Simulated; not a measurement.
TiO$_{2}$ in space group Pbca (No. 61; Ti on 8c, O on 8c, O on 8c) under volume change, PBE in a plane-wave PAW code, shape and atoms relaxed at each volume.

| V (Å³/atom) | E − E(relaxed) (meV/atom) | P (GPa) | gap on the k-mesh (eV) |
|---|---|---|---|
| 9.991 | 63.1 | 21.97 | 2.36 |
| 10.320 | 26.5 | 13.67 | 2.37 |
| 10.649 | ___ | ___ | ___ |
| 10.979 | 0.0 | 0.00 | 2.40 |
| 11.308 | 5.3 | -4.94 | 2.45 |
| 11.637 | 19.2 | -8.35 | 2.53 |
| 11.967 | ___ | ___ | ___ |

Problem. Complete the blanks.

Solution. 
- 11.967, E − E(relaxed) (meV/atom): 38.7
- 11.967, P (GPa): -10.37
- 11.967, gap on the k-mesh (eV): 2.64
- 10.649, E − E(relaxed) (meV/atom): 6.2
- 10.649, P (GPa): 6.26
- 10.649, gap on the k-mesh (eV): 2.37

Symmetry was held in the PBE relaxation. No spin polarisation was allowed.

Potentials: the earlier of the program's two PAW sets.
